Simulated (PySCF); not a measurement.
## C2H4N (SMILES [CH]=NC, multiplicity 2): values from several kinds of calculation

**Molecular properties.** Dipole moment: 2.13 D (PBE/def2-TZVPD, PySCF) [1]. Dipole moment: 2.16 D (PBE0/def2-TZVPD, PySCF) [1]. Dipole moment: 2.13 D (r2SCAN/def2-TZVPD, PySCF) [1]. Mean static polarisability: 38.4 bohr³ (PBE/def2-TZVPD, PySCF) [1]. Mean static polarisability: 36.2 bohr³ (PBE0/def2-TZVPD, PySCF) [1]. Mean static polarisability: 36.9 bohr³ (r2SCAN/def2-TZVPD, PySCF) [1].

[1] gas phase, geometry B3LYP-D3(BJ)/def2-TZVP.

Each value carries the errors of the level beside it; levels differ from row to row.
